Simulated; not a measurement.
An input:

Input:
```yaml
crystal:
  lattice:
    - [0.0, 3.8846985579, 3.8846985579]
    - [3.8846985579, 0.0, 3.8846985579]
    - [3.8846985579, 3.8846985579, 0.0]
  atoms:
    - { symbol: Na, position: [0.25, 0.25, 0.25] }
    - { symbol: Na, position: [0.75, 0.75, 0.75] }
    - { symbol: Na, position: [0.5, 0.5, 0.5] }
    - { symbol: Cd, position: [0.0, 0.0, 0.0] }
kpoints:
  mp_grid: { grid: [9, 9, 9] }
hamiltonian:
  xc: r2scan
  pseudopotentials: { kind: paw }
scf:
  occupations: { method: gaussian, width: 0.1 }
relax:
  f_tol: 0.01
  max_steps: 60
  cell: { stress_tol: 0.008 }
output: { eigenvalues: true }
```

### Question
How many symmetry operations and irreducible k-points will the run report?

### Answer
48 operations, 35 of 729 k-points.

### Question
With a cutoff of 500 eV, how many plane waves at Γ?

### Answer
2975.

It took around 60 core-seconds (rough) on shared server cores.

Space group Fm-3m. The first step of the workflow began from a Materials Project structure, measured or hypothetical; the Crystallography Open Database copy checked does not list it. With Na and Cd taken as one species the cell has the higher symmetry Im-3m, so it may be an ordered model of a mixed-site phase. Its standing as an ambient phase is unchecked. Symmetry was held in the r²SCAN relaxation; its stability against distortions is not shown here.

Potentials: the later of the program's two PAW sets.

The program is a plane-wave DFT code.
